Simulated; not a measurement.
# Si in P-43m

Space group P-43m (No. 215); a = b = c = 5.294 Å, α = β = γ = 90.00°

```tsv
atom	site	symmetry	x	y	z
Si	4e	.3m	0.2355	0.2355	0.2355
Si	3c	-42.m	0.0000	0.5000	0.5000
```

Decompose the zone-centre vibrations into irreducible representations and say which are IR or Raman active.

Point group -43m, 7 atoms in the primitive cell, 21 modes. Γ = A1 + E + 2T1 + 4T2. Acoustic: T2. IR active: 3T2. Raman active: A1 + E + 3T2. Silent: 2T1. (Labels as in phonopy's character tables, standard setting.)

The structure was relaxed: PBE, not spin-polarised, no dispersion term. These elements were put into this structure type; it need not be a real phase. Worked out with spglib and pymatgen to 0.01 Å.
